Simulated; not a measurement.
Rb₃LiPb₄ in space group Cmcm (No. 63; Pearson symbol oS32) under volume change, DFT-r²SCAN with PAW potentials, shape and atoms relaxed at each volume.

```tsv
V (Å³/atom)	E − E(relaxed) (meV/atom)	P (GPa)	gap on the k-mesh (eV)
36.145	16.9	1.66	0.56
37.336	7.0	1.01	0.64
38.528	(withheld)	(withheld)	(withheld)
39.719	0.0	0.00	0.57
40.911	(withheld)	(withheld)	(withheld)
42.103	5.5	-0.69	0.52
43.294	11.6	-0.92	0.50
```

**Question.** What belongs in the gaps?

**Answer.** 
- 38.528, E − E(relaxed) (meV/atom): 1.7
- 38.528, P (GPa): 0.46
- 38.528, gap on the k-mesh (eV): 0.60
- 40.911, E − E(relaxed) (meV/atom): 1.5
- 40.911, P (GPa): -0.38
- 40.911, gap on the k-mesh (eV): 0.54

**Question.** What does a third-order Birch–Murnaghan fit give for V₀, B₀ and B′?

**Answer.** V₀ = 39.72 Å³/atom, B₀ = 13.7 GPa, B′ = 5.5.

The workflow started from a Materials Project entry (that database holds measured and hypothetical structures alike); the Crystallography Open Database copy checked does not list it. Its standing as an ambient phase is unchecked. The cell was relaxed with r²SCAN under the symmetry of its start; its stability against distortions is not shown here. Scalar-relativistic: spin–orbit coupling is off unless named, which matters more the heavier the elements.

Potentials: the later of the program's two PAW sets.
